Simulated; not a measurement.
SiC₃ in space group P-4m2 (No. 115; C on 1a, C on 2g, Si on 1c), plane-wave PAW PBEsol, all energies at zero smearing, with the estimated change up to a 700 eV cutoff added, with one set of potentials and settings (totals compare only within such a set). Cell of 4 atoms (3 C, 1 Si): -1359.874 eV.

| element | reference phase | E (eV/atom) |
|---|---|---|
| C | P6_3/mmc, 4 atoms in the cell | -246.6953 |
| Si | Fd-3m, 2 atoms in the cell | -621.4938 |

Formation energy per atom, worked out: (-1359.874 − 3×(-246.6953) − 1×(-621.4938))/4 = 0.426 eV/atom (41 kJ per mol of atoms), at 0 K, without zero-point energy or fitted corrections.

The start of the workflow was typed in or built on a structure type; neither database checked (COD, Materials Project) lists it. Whether it is the stable phase at ambient conditions was not checked. The cell was relaxed with PBEsol under the symmetry of its start; its stability against distortions is not shown here. Its formation energy is positive at this level, so the cell may be metastable or incomplete. The references are the lowest solids computed at this level, not always the standard phases.

Potentials: the earlier of the program's two PAW sets. The files were generated under PBE; for other functionals the program regenerates the frozen cores, and for LDA and PBEsol the local potential too.
